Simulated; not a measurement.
Mg₃Te: what changed settings do

All trials start from this input:

```yaml
crystal:
  lattice:
    - [-2.13936, 2.13936, 5.282488]
    - [2.13936, -2.13936, 5.282488]
    - [2.13936, 2.13936, -5.282488]
  atoms:
    - { symbol: Mg, position: [0.5, 0.5, 0.0] }
    - { symbol: Mg, position: [0.75, 0.25, 0.5] }
    - { symbol: Mg, position: [0.25, 0.75, 0.5] }
    - { symbol: Te, position: [0.0, 0.0, 0.0] }
basis:
  ecutwfc: 420
kpoints:
  mp_grid: { grid: [6, 6, 6] }
hamiltonian:
  xc: pbe
scf:
  occupations: { method: gaussian, width: 0.1 }
output:
  forces: true
  stress: true
  eigenvalues: true
```

Command:

```bash
dft run input.yaml --threads 1 --pin off --max-ram 1331MiB --backend cpu --events-out ev --progress --plain --runs-dir out
```

The run converges in 6 SCF iterations on 30 irreducible k-points: pressure 0.15 GPa, no gap. Time: 7 s on 1 thread of Arm Neoverse N1 (shared host), peak memory 0.37 GiB.

These settings were drawn at random to show what each does; none of the numbers is a converged property of the crystal. Each trial's input is given as a difference from the reference's; energies are extrapolated to zero smearing where there is one, and pressure is positive in compression. Charged cells sit in a uniform background, and their pressures hang on that convention.

Trial 1:

```diff
 basis:
+  ecutrho_ratio: 2
 scf:
+  max_iter: 99
```

The run converges in 7 SCF iterations on 30 irreducible k-points: energy 0.11 meV per atom above the reference, pressure 0.14 GPa, no gap. It took 11 s. It warns that the density cutoff lies under the recommended one.

Trial 2:

```diff
 hamiltonian:
-  xc: pbe
+  xc: pbesol
 scf:
+  max_iter: 100
```

The run converges in 6 SCF iterations on 30 irreducible k-points: pressure -1.05 GPa, no gap. It took 7.5 s.

Trial 3 (volume scaled):

```diff
 crystal:
   lattice:
-    - [-2.13936, 2.13936, 5.282488]
-    - [2.13936, -2.13936, 5.282488]
-    - [2.13936, 2.13936, -5.282488]
+    - [-2.3288799838, 2.3288799838, 5.7504489977]
+    - [2.3288799838, -2.3288799838, 5.7504489977]
+    - [2.3288799838, 2.3288799838, -5.7504489977]
   atoms:
-    - { symbol: Te, position: [0.0, 0.0, 0.0] }
+    - { symbol: Te, position: [0.0, 0.0, 0.0], spin: -0.5 }
 basis:
-  ecutwfc: 420
+  ecutwfc: "12 Ha"
 kpoints:
-  mp_grid: { grid: [6, 6, 6] }
+  mp_grid: { grid: [2, 2, 2] }
 hamiltonian:
-  xc: pbe
+  xc: pw92
 scf:
+  lower_state_search: "off"
 output:
+  populations: true
+magnetization:
+  spin_polarized: true
+relax:
+  adjacent_minimum: "off"
+  f_tol: 0.03
+  max_steps: 5
+  cell: { fix: [volume] }
```

It warns that the cutoff lies under the recommended one, 420 eV for these potentials; that the starting moments were lost. The run stops unconverged after 54 SCF iterations:

```text
Error: variable-cell relaxation did not converge after 5 steps: max|allowed force component| = 3.36e-19 eV/Å (threshold 3.0e-2), largest principal stress residual = 5.60e-2 GPa on the free part of the cell (threshold 5.0e-2). Raise `relax.max_steps` over both its present limit and 5 …
```

Next try, with these keys changed back:

```diff
-relax:
-  adjacent_minimum: "off"
-  f_tol: 0.03
-  max_steps: 5
-  cell: { fix: [volume] }
```

The run converges in 18 SCF iterations on 4 irreducible k-points: pressure -5.40 GPa, no gap, cell moment -0.50 μB. It took 5 s. It warns that the cutoff lies under the recommended one, 420 eV for these potentials.

Trial 4:

```diff
 kpoints:
-  mp_grid: { grid: [6, 6, 6] }
+  mp_grid: { grid: [5, 1, 6] }
 scf:
+  max_iter: 100
```

The run converges in 7 SCF iterations on 16 irreducible k-points: energy 90.3 meV per atom below the reference, pressure -1.03 GPa, largest force 0.236 eV/Å, no gap. It took 4.5 s. It warns that the mesh lowers the symmetry.

Trial 5:

```diff
+total_charge: -0.5
 basis:
+  ecutrho_ratio: 10
 kpoints:
-  mp_grid: { grid: [6, 6, 6] }
+  mp_grid: { grid: [2, 2, 2] }
 scf:
-  occupations: { method: gaussian, width: 0.1 }
+  occupations: { method: gaussian, width: 0.13 }
+  mixing: { ndim: 12, q_tf: 0.88 }
+  initial_density: { chi_scale: 0, normalization: atom }
+  algorithm: direct_min
+  max_iter: 57
```

The run converges in 7 SCF iterations on 4 irreducible k-points: pressure 2.62 GPa (with the neutralising background of the charged cell), no gap. It took 10 s.

Trial 6 (atom left out):

```diff
 crystal:
   atoms:
-    - { symbol: Mg, position: [0.25, 0.75, 0.5] }
 kpoints:
-  mp_grid: { grid: [6, 6, 6] }
+  mp_grid: { grid: [4, 4, 4] }
 hamiltonian:
-  xc: pbe
+  xc: rpbe
+  dispersion: none
 scf:
-  occupations: { method: gaussian, width: 0.1 }
+  occupations: { method: tetrahedron }
+  n_extra_bands: 12
```

The run converges in 8 SCF iterations on 13 irreducible k-points: pressure -1.25 GPa, no gap. It took 6 s. It warns that the printed bands weren't solved further after the SCF; that forces and stress under tetrahedra may miss the energy's slope.

Trial 7:

```diff
 kpoints:
-  mp_grid: { grid: [6, 6, 6] }
+  mp_grid: { grid: [4, 4, 4] }
 hamiltonian:
-  xc: pbe
+  xc: rpbe
 scf:
-  occupations: { method: gaussian, width: 0.1 }
+  occupations: { method: fermi_dirac, width: 0.23 }
+  mixing: { algorithm: msr1 }
+  initial_density: { chi_scale: 0, normalization: atom }
+  max_iter: 77
```

The run converges in 8 SCF iterations on 13 irreducible k-points: pressure 1.56 GPa, no gap. It took 4.5 s.

Trial 8:

```diff
 scf:
+  eigensolver: { kind: lobpcg }
+  max_iter: 52
```

The program refuses the input:

```text
Error: YAML parse error: error: line 19 column 24: unknown variant `lobpcg`, expected one of auto, dense, davidson, support_functions
```

Trial 9:

```diff
 basis:
-  ecutwfc: 420
+  ecutwfc: 170
 kpoints:
+  band_path: { path: [[0, 0, 0], [0.5, 0, 0], [0.5, 0.5, 0.5]], npoints: 4 }
 hamiltonian:
-  xc: pbe
+  xc: mbj
 scf:
-  occupations: { method: gaussian, width: 0.1 }
+  occupations: { method: tetrahedron }
+  mixing: { ndim: 3 }
+  max_iter: 71
```

The program refuses the input:

```text
Error: YAML parse error: error: line 17 column 7: hamiltonian.xc: unknown variant `mbj`, expected one of `lda`, `lda-pw`, `pw92`, `pbe`, `pbesol`, `rpbe`, `revpbe`, `blyp`, `pbe0`, `revpbe0`, `b3lyp`, `b3lyp5`, `hse06`, `wpbeh`, `hiss`, `lc_wpbe`, `cam_b3lyp`, `hf`, `r2scan` …
```

Next try, with these keys changed back:

```diff
 hamiltonian:
-  xc: mbj
+  xc: pbe
```

The run converges in 9 SCF iterations on 30 irreducible k-points: energy 11.06 eV per atom above the reference, pressure -0.48 GPa (unreliable at so low a cutoff), no gap. It took 2.9 s. It warns that the printed bands weren't solved further after the SCF; that the cutoff lies under the recommended one, 420 eV for these potentials; that forces and stress under tetrahedra may miss the energy's slope.

Trial 10:

```diff
 hamiltonian:
+  dispersion: d2
 scf:
+  max_iter: 20
```

The program refuses the input:

```text
Error: YAML parse error: error: line 17 column 15: hamiltonian.dispersion: `d2` is not `none`, `rvv10`, `d3bj`, `d3bjatm`, `d4` or a map `{method: …, s8: …, a1: …, a2_bohr: …}` (numbers without units, a2 in bohr) or `{method: …, functional: …}`
```

Next try, with these keys changed back:

```diff
 hamiltonian:
-  dispersion: d2
```

The run converges in 6 SCF iterations on 30 irreducible k-points: the reference's energy to 0.01 meV per atom, pressure 0.15 GPa, no gap. It took 7.3 s.